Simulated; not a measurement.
Ba2YHO3:
Space group I4mm (No. 107); a = b = 4.389 Å, c = 13.565 Å, α = β = γ = 90.00°

| atom | site | symmetry | x | y | z |
|---|---|---|---|---|---|
| Y | 2a | 4mm | 0.0000 | 0.0000 | 0.0116 |
| O | 4b | 2mm. | 0.0000 | 0.5000 | 0.4924 |
| O | 2a | 4mm | 0.0000 | 0.0000 | 0.1723 |
| H | 2a | 4mm | 0.0000 | 0.0000 | 0.8311 |
| Ba | 2a | 4mm | 0.0000 | 0.0000 | 0.3634 |
| Ba | 2a | 4mm | 0.0000 | 0.0000 | 0.6366 |
(The calculation used a cell of 7 atoms; values per cell refer to that cell.)

Relaxed at zero pressure with plane-wave PAW r²SCAN.

**Question.** The volume is raised by 6 % and shape and atoms relax at that volume. What pressure results, and how do the axes share the change?

**Answer.** -4.0 GPa; a 1.8 %, b 1.8 %, c 2.2 %; the energy rises by 15 meV/atom.

**Question.** The gap sampled on the k-mesh is 4.16 eV before. And after?

**Answer.** 4.14 eV.

**Question.** Give the new structure.

**Answer.** 
Space group I4mm (No. 107); a = b = 4.4687 Å, c = 13.8688 Å, α = β = γ = 90.00°

```csv
atom,site,symmetry,x,y,z
Y,2a,4mm,0.0000,0.0000,0.0128
O,4b,2mm.,0.0000,0.5000,0.4938
O,2a,4mm,0.0000,0.0000,0.1705
H,2a,4mm,0.0000,0.0000,0.8310
Ba,2a,4mm,0.0000,0.0000,0.3638
Ba,2a,4mm,0.0000,0.0000,0.6344
```

The phase is kept; no other phase was compared at this pressure.

The start of the workflow was typed in or built on a structure type; neither database checked (COD, Materials Project) lists it. Its standing as an ambient phase is unchecked. The r²SCAN relaxation kept the symmetry of its start; whether a distortion lowers the energy is not shown. No spin polarisation was allowed. Scalar-relativistic: spin–orbit coupling is off unless named, which matters more the heavier the elements.

Potentials: the earlier of the program's two PAW sets. The files were generated under PBE; for other functionals the program regenerates the frozen cores, and for LDA and PBEsol the local potential too.
